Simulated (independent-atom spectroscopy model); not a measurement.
## Angle-resolved photoemission from 1.3 nm MgO on GaAs

Model calculation of the angle-resolved photoelectron peak ratio of a uniform film on a substrate, with effective attenuation lengths from TPP-2M inelastic mean free paths (nominal band gaps) corrected for elastic scattering by the single-scattering albedo, Dirac-Hartree-Slater cross sections, magic-angle geometry in the dipole approximation. Angles are from the surface normal. Film MgO (3.25 g/cm³) on GaAs (5.32 g/cm³), photon energy 1486.7 eV, peaks Mg 1s (film) and Ga 2p3/2 (substrate).

Attenuation lengths: 0.567 nm for the film peak in the film, 0.955 nm for the substrate peak in the film and 0.826 nm in the substrate.

The ratio is R = R∞·[1 − exp(−d/(L_f cos θ))]/exp(−d/(L_s cos θ)), with L_f and L_s the first two lengths and R∞ = 0.8090 the ratio of the bulk signals, which holds the third.

```tsv
emission angle (°)	film/substrate ratio
0	2.84
10	2.91
20	3.14
30	3.62
40	4.54
45	5.33
50	6.53
55	8.52
```
